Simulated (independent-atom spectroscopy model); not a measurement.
Calculated for a thin film: kinematic factor at the mean atomic weight, Rutherford cross section in the laboratory frame with L'Ecuyer screening, area = atoms × cross section. Energy loss, isotope splitting and nuclear resonances are left out, resolution is ideal, and atoms about as light as the ion give no peak. Conditions: 2 MeV ⁴He ions, scattering angle 120°.

Question: Which composition gives this spectrum?

```
energy (keV)  relative intensity
         927                 4.0
        1683                21.5
        1860               100.0
```

In this model the signal per atom, relative to the largest, is 0.0134 for the peak at 927, 0.215 for the peak at 1683, 1.00 for the peak at 1860.

A. HoGaO₃
B. Ho₂Ga₂O₃
C. Ho₂Ga₃O₄
D. Ho₃GaO₆

Answer: A. Assignments: 927 O, 1683 Ga, 1860 Ho. Intensity over signal per atom gives O 4.0/0.0134 ≈ 300, Ga 21.5/0.215 ≈ 100, Ho 100.0/1.00 ≈ 100, in the ratio 3 : 1 : 1.
